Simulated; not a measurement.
Monolayer W$_{2}$CF$_{2}$ (M2XT2 MXene (hcp sites)-type, P-3m1 in the vacuum cell, 5 atoms) under equal strain ε along x and y, atoms relaxed, DFT-r²SCAN+D4 with PAW potentials. Strained cells keep size and symmetry, so buckling is not allowed; words on stability below refer to the unstrained layer.

| ε (%) | tension xx (N/m) |
|---|---|
| -4 | -17.16 |
| -2 | -7.91 |
| 0 | 0.00 |
| 2 | 5.91 |
| 4 | ? |

Question: Fit the shown tensions and predict the withheld one.

Answer: A parabola gives σ = -0.10 + 343.8ε + (-2088)ε² N/m, whose slope estimates C11 + C12. At ε = 0.04 that is 10.31 N/m. The run itself gave 11.22 N/m.

The layer was typed in or built on a layer type; whether it exists free-standing was not checked. The cell was relaxed with r²SCAN+D4 under the symmetry of its start; whether a distortion lowers the energy is not shown. No spin polarisation was allowed. No Hubbard U is applied. Spin–orbit coupling is left out wherever it is not named.

Potentials: the later of the program's two PAW sets.
